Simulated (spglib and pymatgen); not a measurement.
Space group Pm-3m (No. 221); a = b = c = 4.198 Å, α = β = γ = 90.00°

| atom | site | symmetry | x | y | z |
|---|---|---|---|---|---|
| Sr | 1b | m-3m | 0.5000 | 0.5000 | 0.5000 |
| Zr | 1a | m-3m | 0.0000 | 0.0000 | 0.0000 |
| O | 3d | 4/mm.m | 0.0000 | 0.0000 | 0.5000 |

Treat the ions as point charges Sr +2, Zr +4, O -2: what are the Madelung potentials and the lattice sum per formula unit?

Ewald energy -169.84 eV per SrZrO3 (-16387 kJ/mol). Potentials: Sr (1b) -18.48 V, Zr (1a) -42.46 V, O (3d) 22.15 V (zero of potential: the cell average). This is the point-charge term alone, without repulsion, polarisation or covalency.

Structure: Materials Project mp-3323, relaxed with DFT. (spglib and pymatgen; tolerance 0.01 Å.)
